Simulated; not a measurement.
Calculated electric field gradients for SnSe2 under strain

The cell is a structure deposited in the COD, relaxed with PBE at fixed cell and then changed (z stretched by 1 %, ions relaxed).

```yaml
crystal:
  lattice:
    - [3.81100, 0.00000, 0.00000]
    - [-1.90550, 3.30042, 0.00000]
    - [0.00000, 0.00000, 6.19736]
  atoms:
    - { symbol: Sn, position: [0.00000, 0.00000, 0.00000] }
    - { symbol: Se, position: [0.33333, 0.66667, 0.25925] }
    - { symbol: Se, position: [0.66667, 0.33333, 0.74075] }
```

Atom numbers follow the list; atoms alike are taken as one site, whose name carries the number of the first.

Method: Kohn–Sham DFT, PBE, plane waves and PAW, scalar-relativistic, 420 eV cutoff, Γ-centred 13×13×7 k-points, Fermi–Dirac smearing 0.02 eV.

C_Q = eQV_zz/h, which is 24.18 MHz for Q = 1 b and V_zz = 10²¹ V/m²; η = (V_xx − V_yy)/V_zz.

```tsv
site	atoms (order as listed)	first shell	V_zz (10²¹ V/m²)	η	C_Q (MHz)
Sn	1	6 Se at 2.72 Å	-0.25	0.00	–
Se	2, 3	3 Sn at 2.72 Å	-4.68	0.00	–
```

An axis of threefold or higher order runs through Sn and Se, so V_zz lies along it and η is zero.

Sn, Se have no stable isotope with a ground-state quadrupole moment in the table, so no C_Q is given.

Without spin–orbit coupling (the program notes it for Sn) the gradients can shift by some per cent, and by up to a factor of two, as the program warns.

The run behind this (3 atoms in its input) took 36 s (wall time) on one thread of Arm Neoverse V2, with a peak memory of 0.55 GiB. Launch command: `dft run input.yaml --threads 1 --pin off --max-ram 3072MiB --backend cpu --events-out ev --progress --plain --runs-dir out`. The host was shared, so the time is rough. The program was a development build.
